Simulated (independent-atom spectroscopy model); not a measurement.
**X-ray reflectivity of ZrN / C / Si**

Calculated: specular X-ray reflectivity by Parratt recursion with Névot-Croce roughness and Henke factors; no beam divergence or background; θ is the grazing angle of incidence, not 2θ. Photon energy 8047.8 eV; layers from the top.

| layer | density (g/cm³) | thickness (nm) | roughness of its top (nm) |
| --- | --- | --- | --- |
| ZrN | 6.64 | 2.8 | 0.45 |
| C | 2.01 | 2.33 | 0.78 |
| Si | 2.33 | substrate | 0.18 |

(θ (°), log₁₀ R): (0.100, -0.01), (0.150, -0.03), (0.200, -0.05), (0.250, -0.53), (0.300, -0.86), (0.350, -1.07), (0.400, -1.24), (0.450, -1.39), (0.500, -1.52), (0.550, -1.65), (0.600, -1.77), (0.650, -1.89), (0.700, -2.01), (0.750, -2.13), (0.800, -2.25), (0.850, -2.38), (0.900, -2.51), (0.950, -2.64), (1.000, -2.79), (1.050, -2.94), (1.100, -3.10), (1.150, -3.27), (1.200, -3.44), (1.250, -3.62), (1.300, -3.81), (1.350, -3.98), (1.400, -4.14), (1.450, -4.26), (1.500, -4.35), (1.550, -4.41), (1.600, -4.45), (1.650, -4.48), (1.700, -4.52), (1.750, -4.56), (1.800, -4.61), (1.850, -4.68), (1.900, -4.75), (1.950, -4.84), (2.000, -4.93), (2.050, -5.03)

The reflectivity stays below one half from 0.25° on. Away from its ends the grid shows no minima deeper than 0.02 in log₁₀ R, and log₁₀ R is -5.0 at 2.05°.
